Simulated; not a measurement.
**Mo-95 NMR of the central transition in MoS2**

Cell: an entry of the Crystallography Open Database (COD).

```cif
data_MoS2
_symmetry_space_group_name_H-M 'P6_3/mmc'
_symmetry_Int_Tables_number 194
_cell_length_a 3.1690
_cell_length_b 3.1690
_cell_length_c 12.3240
_cell_angle_alpha 90.000
_cell_angle_beta 90.000
_cell_angle_gamma 120.000
loop_
_atom_site_label
_atom_site_type_symbol
_atom_site_symmetry_multiplicity
_atom_site_Wyckoff_symbol
_atom_site_fract_x
_atom_site_fract_y
_atom_site_fract_z
Mo Mo 2 c 0.3333 0.6667 0.2500
S S 4 f 0.3333 0.6667 0.6230
```

One atom of each set is listed.

Level of theory: DFT, PBE, plane waves and PAW, scalar-relativistic, collinear spin, 420 eV cutoff, Γ-centred 11×11×3 k-points, Fermi–Dirac smearing 0.02 eV. Start moments as typed (μB): 2 on each Mo, none on the rest.

Mo-95 has I = 5/2 and Q = -22.00 mb (Pyykkö 2018); at 9.4 T its Larmor frequency is ν₀ = 26.2 MHz (from the bare nuclear moment; shielding lowers the observed one by a per cent or two). Only the quadrupole interaction is simulated: positions count from each site's isotropic chemical shift, and J coupling is left out, as are shift anisotropy and dipolar coupling, which fast spinning averages.

Question: Give C_Q, η, the quadrupolar product P_Q = |C_Q|(1 + η²/3)^½, the second-order isotropic shift and the breadth of the pattern (fast magic-angle spinning) for each Mo site.

Answer: 

```json
{"site": "Mo", "first shell": "6 S at 2.41 Å", "C_Q (MHz)": "4.01", "η": "0.00", "P_Q (MHz)": "4.01", "δ_QIS (ppm)": "-140", "breadth (kHz)": "7.88"}
```

δ_QIS = −(ν_Q²/30ν₀²)[I(I+1) − 3/4](1 + η²/3) × 10⁶ ppm with ν_Q = 3|C_Q|/[2I(2I−1)]; it falls as 1/B₀² in ppm, and the breadth as 1/B₀ in kHz.

An axis of threefold or higher order runs through Mo, so V_zz lies along it and η is zero.

Without spin–orbit coupling (the program notes it for Mo) the gradients can shift by some per cent, and by up to a factor of two, as the program warns. The start moments die out, and the run ends without spin.

The run took 3 s of wall time (9.8 s of CPU time) and 0.65 GiB at its peak, on 4 threads of AMD EPYC 9R45 96-Core Processor (Zen 5) (x86_64; 48 cores open to the job, memory cap 10.0 GiB, no GPU), a shared host with a load of 0.7 a core.
